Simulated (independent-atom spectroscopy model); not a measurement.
## X-ray fluorescence of DyIn₆Cu₆

Material: DyIn₆Cu₆, density 8.748 g/cm³ (from a DFT-relaxed cell). Calculated with the Sherman equation for a thick sample under monochromatic light: primary fluorescence only, ideal detector. Only a fixed set of main lines is modelled (Kα, Kβ; from Sc Lℓ, Lη, Lα, Lβ1-4,6,15, Lγ1-3; from Gd Mα and Mβ, which are rough), and Siegbahn partners within 80 eV are merged at their weighted mean. Lines under 1 keV or 0.3 % are left out.

Conditions: 30 keV photons, incidence 45°, take-off 45° from the surface.

```tsv
energy (keV)	assignment	relative intensity	depth (μm)
3.286	In Lα1,2	0.62	1.3
3.487	In Lβ1	0.34	1.5
8.041	Cu Kα1,2	2.8	3.7
8.905	Cu Kβ1,3	0.44	4.4
24.002	In Kα2	52.9	18
24.210	In Kα1	100.0	18
27.263	In Kβ1,3	31.1	20
27.863	In Kβ2	5.8	21
```

The depth is the 1/e sampling depth of each line in this geometry.

No peak is listed for Dy: its lines are not excited, lie outside the range or fall under the cut.
